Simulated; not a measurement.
SiOs (CsCl type, Pm-3m) is relaxed with the unnamed program at the r²SCAN level (PAW). What lattice parameters of the conventional cell result?

a = 2.936 Å.

Is it a metal or does it have a gap at this level?

No gap at this level.

The workflow started from a Materials Project entry (that database holds measured and hypothetical structures alike); the Crystallography Open Database copy checked does not list it. COD files the formula under space group No. 198, so this cell is another polymorph or a model. Whether it is the stable phase at ambient conditions was not checked. The cell was relaxed with r²SCAN under the symmetry of its start; its stability against distortions is not shown here. The run is not spin-polarised. Spin–orbit coupling is left out wherever it is not named.

Potentials: the earlier of the program's two PAW sets.
